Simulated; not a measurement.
One crystal and one scan (scan of one atom of the cell) at two levels, r2SCAN (plane waves to 500 eV, PAW, scalar-relativistic) and PBE (plane waves to 420 eV, PAW, scalar-relativistic), each from its own relaxed cell and on its own mesh. The cell shown is that of r2SCAN.

MoSi2 (MoSi2 type, space group I4/mmm)

```xyz
3
Lattice="-1.6011 1.6011 3.9097 1.6011 -1.6011 3.9097 1.6011 1.6011 -3.9097" Properties=species:S:1:pos:R:3 pbc="T T T"
Mo     0.0000     0.0000     0.0000
Si     0.0000     0.0000     2.6219
Si     0.0000     0.0000     5.1976
```

Scan: atom 1 (Mo, nearest neighbour Si at 2.605 Å; its periodic images, 3.2 Å or more away, move with it) is displaced towards the nearest neighbour, direction (-0.615, -0.615, -0.494) in Cartesian axes, by s. The other atoms stay.

Energies are smeared free energies. MoSi2 is run without spin polarisation. MoSi2 was relaxed with its symmetry unable to fall. The PAW data are the program's earlier set. (PBE) Left out: 4 of 11 points, with atoms too close for the PAW data. (r2SCAN) Left out: 4 of 11 points, with atoms too close for the PAW data. With partly filled bands, energies and forces of such displacements shift with the k mesh and the smearing. Percentages come from the unrounded values.

Results of r2SCAN:

- Lattice constant a (Å): 3.202
- Lattice constant c (Å): 7.819
- Relaxed volume (Å³/atom): 13.36
- Force constant k = d²E/ds² at s = 0 (finite differences) (eV/Å²): 10.98
- Shape of the curve: a single well with its minimum at or next to zero displacement

Problem. What does PBE give for the same quantities?

Solution. 
| quantity | PBE | r2SCAN − PBE |
|---|---|---|
| Lattice constant a (Å) | 3.217 | -0.015 (-0.5 %) |
| Lattice constant c (Å) | 7.873 | -0.054 (-0.7 %) |
| Relaxed volume (Å³/atom) | 13.58 | -0.22 (-1.6 %) |
| Force constant k = d²E/ds² at s = 0 (finite differences) (eV/Å²) | 10.04 | +0.94 (+9.4 %) |

r2SCAN gives the higher value for: force constant k = d²E/ds² at s = 0. r2SCAN gives the lower value for: lattice constant a; lattice constant c; relaxed volume. Both give the same shape of the curve: a single well with its minimum at or next to zero displacement.

(A displaced cell: forces are minus the slopes of the energy, force constants its curvatures, and phonons follow from these.)
